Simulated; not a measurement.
A starting guess for InAs:

```
CELL_PARAMETERS angstrom
      3.29991     0.00000     0.00000
      0.00000     3.29991     0.00000
      0.00000     0.00000     3.29991
ATOMIC_POSITIONS crystal
  In 0.00000 0.00000 0.00000
  As 0.50000 0.50000 0.50000
```

What pressure does DFT-PBEsol with PAW potentials find here?

19.7 GPa.

Cell and atoms are relaxed under the start's symmetry. What changes?

The volume grows by 20.6 % and the energy changes by -192 meV/atom; space group Pm-3m. Structure at the end of this first relaxation, on a coarse k-mesh:
```
CELL_PARAMETERS angstrom
      3.51236     0.00000     0.00000
      0.00000     3.51236     0.00000
      0.00000     0.00000     3.51236
ATOMIC_POSITIONS crystal
  In 0.00000 0.00000 0.00000
  As 0.50000 0.50000 0.50000
```

A made-up cell: these elements were put on the sites of a structure type; neither database checked (COD, Materials Project) lists it. It is not the phase usual at ambient conditions (space group No. 216). The PBEsol relaxation kept the symmetry of its start; its stability against distortions is not shown here.

Potentials: the earlier of the program's two PAW sets. The files were generated under PBE; for other functionals the program regenerates the frozen cores, and for LDA and PBEsol the local potential too.
